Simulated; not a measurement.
**Data sheet: ZnSe (DFT)**

ZnSe:
```cif
data_Se4Zn4
_chemical_formula_sum 'Zn4 Se4'
_space_group_name_H-M_alt 'Fm-3m'
_space_group_IT_number 225
_space_group_name_Hall '-F 4 2 3'
_cell_length_a 5.21306
_cell_length_b 5.21306
_cell_length_c 5.21306
_cell_angle_alpha 90.000
_cell_angle_beta 90.000
_cell_angle_gamma 90.000
loop_
_atom_site_label
_atom_site_type_symbol
_atom_site_symmetry_multiplicity
_atom_site_Wyckoff_symbol
_atom_site_fract_x
_atom_site_fract_y
_atom_site_fract_z
_atom_site_occupancy
Zn1 Zn 4 a 0.00000 0.00000 0.00000 1
Se1 Se 4 b 0.50000 0.50000 0.50000 1
```
(The calculation used a cell of 2 atoms; values per cell refer to that cell.)

Space group Fm-3m (No. 225), rock salt; conventional cell a = 5.2131 Å, b = 5.2131 Å, c = 5.2131 Å, α = 90.00°, β = 90.00°, γ = 90.00°.

Method: LDA in a plane-wave PAW code. Geometry: relaxed at this level of theory. Other levels are named where they apply.

### Cell and energy

```yaml
volume_per_atom: 17.71 Å³
density: 6.77 g/cm³
Formation energy from the elements (no fitted shifts): -405 meV/atom
```

### Electronic structure

```yaml
electronic_character: metallic (no gap)
Density of states at the Fermi level: 0.36 states/eV per atom (mean over ±0.08 eV)
```

### Mechanics

```yaml
Bulk modulus (Birch–Murnaghan fit): 89.5 GPa
Pressure derivative B′: 4.6
Elastic constants (relaxed ions, GPa): C11 = 151, C12 = 59.0, C44 = 40.7
mechanical_stability: stable (all eigenvalues of C positive)
hill_bulk_and_shear_moduli: 89.6 and 42.7 GPa
Young's modulus: 111 GPa
Poisson's ratio: 0.29
debye_temperature_from_the_elastic_constants: 320 K
```

### Phonons

```yaml
highest_zone_centre_frequency: 93 cm⁻¹
zone_centre_stability: no imaginary mode at Γ
```

This is a known high-pressure phase of the composition, computed here at zero pressure and temperature. The cell was relaxed with LDA under the symmetry of its start. As this level gives no gap, shear constants depend on the k-mesh and smearing (Fermi–Dirac, 0.1 eV here). As this level gives no gap, phonon frequencies hold no LO–TO term and depend on the k-mesh and smearing (Fermi–Dirac, 0.1 eV here). The references are the lowest solids computed at this level, not always the standard phases. Spin–orbit coupling is left out wherever it is not named.

Potentials: the earlier of the program's two PAW sets. The files were generated under PBE; for other functionals the program regenerates the frozen cores, and for LDA and PBEsol the local potential too.
